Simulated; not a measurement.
Values for one crystal, relaxed and computed with PBEsol in a plane-wave PAW code; other levels are named.

| Item | Value |
|---|---|
| Volume per atom | 22.00 Å³ |
| Band gap | 0.22 eV (indirect) |
| Mechanical stability | stable (all eigenvalues of C positive) |
| Zone-centre stability | no imaginary mode at Γ |
| Hill bulk and shear moduli | 74.7 and 53.2 GPa |
| Poisson's ratio | 0.21 |
| Conduction-band minimum | at R (2 equivalent valleys) |

Problem. Pick the material that matches.
(A) ZnIn2O4, I-4 (In on 2b, In on 2d, Zn on 2a, O on 8g)
(B) Bi2Te3, La2O3 or Ni2Al3 type
(C) SiGe3, P-4m2 (Si on 1a, Ge on 2g, Ge on 1c)
(D) LiF, zinc blende

Solution. C, SiGe3, P-4m2 (Si on 1a, Ge on 2g, Ge on 1c)

The start of the workflow was typed in or built on a structure type; neither database checked (COD, Materials Project) lists it. Its standing as an ambient phase is unchecked. The cell was relaxed with PBEsol under the symmetry of its start. Spin–orbit coupling is left out wherever it is not named.

Potentials: the earlier of the program's two PAW sets. The files were generated under PBE; for other functionals the program regenerates the frozen cores, and for LDA and PBEsol the local potential too.
